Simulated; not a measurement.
With PBEsol in a plane-wave PAW code, ZrCu in the CsCl type structure (Pm-3m) relaxes to a = 3.224 Å. Its formation energy from the elements is -109 meV/atom, with no fitted shifts.

Electronic character: metallic (no gap). Gap from PBEsol with spin–orbit coupling: none (metallic).

An equation-of-state fit gives a bulk modulus of 131 GPa. The relaxed-ion elastic constants in GPa are C11 = 151, C12 = 122, C44 = 45.7. The elastic constants imply a Debye temperature near 255 K. The highest mode at Γ lies at 161 cm⁻¹.

The first step of the workflow began from a Materials Project structure, measured or hypothetical; the Crystallography Open Database copy checked does not list it. Its standing as an ambient phase is unchecked. Symmetry was held in the PBEsol relaxation; whether a distortion lowers the energy is not shown. No spin polarisation was allowed. As this level gives no gap, shear constants depend on the k-mesh and smearing (Fermi–Dirac, 0.1 eV here). As this level gives no gap, phonon frequencies hold no LO–TO term and depend on the k-mesh and smearing (Fermi–Dirac, 0.1 eV here). The references are the lowest solids computed at this level, not always the standard phases. Spin–orbit coupling is left out wherever it is not named.

Potentials: the later of the program's two PAW sets.
